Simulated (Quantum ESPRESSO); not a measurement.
## Electric field gradients in KNaCl2 (changed cell)

```
CELL_PARAMETERS angstrom
      2.08632     1.20454     6.94949
     -2.08632     1.20454     6.94949
      0.00000    -2.40907     6.94949
ATOMIC_POSITIONS crystal
  K  0.50000 0.50000 0.50000
  Na 0.00000 0.00000 0.00000
  Cl 0.74238 0.74238 0.74238
  Cl 0.25762 0.25762 0.25762
```
The cell was made here from a computed Materials Project entry: Cl3 and its equivalents moved by 0.04 Å along (0.00, 0.00, 1.00), space group kept. The parent is KNaCl2 in R-3m; whether this form has been observed was not checked. Stability against distortions was not tested.

Principal values are ordered |Vxx| ≤ |Vyy| ≤ |Vzz|, η = (Vxx − Vyy)/Vzz, and C_Q = eQVzz/h is given by its size. Cores are frozen. Against all-electron runs on small test molecules, this scheme's |Vzz| missed by +10 % on K. Na had no test against all-electron runs.

Quadrupole moments taken as inputs (sizes, barn, from the tables of PySCF and pymatgen): ³⁹K 0.0585, ²³Na 0.104, ³⁵Cl 0.0817.

Problem. What do the calculations give at each independent site (field gradients by a PBE PAW density (pw.x of a modified build of Quantum ESPRESSO, JTH datasets) with the all-electron reconstruction of Petrilli and co-workers, 30 Ha, k-mesh 6×6×6 through Γ)?

Solution. 
```
site             site symmetry  Vzz (a.u.)   η_Q        ∣C_Q∣ (MHz)
---------------  -------------  ----------  ----  -----------------
K (atom 1)                 -3m      -0.098  0.00         1.35 (³⁹K)
Na (atom 2)                -3m       0.021  0.00        0.51 (²³Na)
Cl (atoms 3, 4)             3m  under 0.02     –  under 0.38 (³⁵Cl)
```
